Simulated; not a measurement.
**Question.** HgI in space group I4/mmm (No. 139; Hg on 4e, I on 4e) is relaxed with the unnamed program at the PBE level (PAW). What lattice parameters of the conventional cell result?

**Answer.** a = 5.254 Å, c = 11.801 Å.

**Question.** Give the free coordinates with the occupied sites.

**Answer.** In one choice of origin and axes:

```
atom  site  symmetry       x       y       z
----  ----  --------  ------  ------  ------
Hg      4e       4mm  0.0000  0.0000  0.1122
I       4e       4mm  0.0000  0.0000  0.3451
```

**Question.** Is it a metal or does it have a gap at this level?

**Answer.** A gap of 1.76 eV, indirect.

The first step of the workflow began from a Materials Project structure, measured or hypothetical; the Crystallography Open Database files this formula in space group No. 139, but the cells were not matched. Whether it is the stable phase at ambient conditions was not checked. The PBE relaxation kept the symmetry of its start; whether a distortion lowers the energy is not shown. The volume lies over 15 % above that of the usual cell of this phase: another minimum, or an error of the functional. A crystal of weakly bound molecules computed without a dispersion correction: the cell and the soft elastic constants depend strongly on that. Scalar-relativistic: spin–orbit coupling is off unless named, which matters more the heavier the elements.

Potentials: the later of the program's two PAW sets.
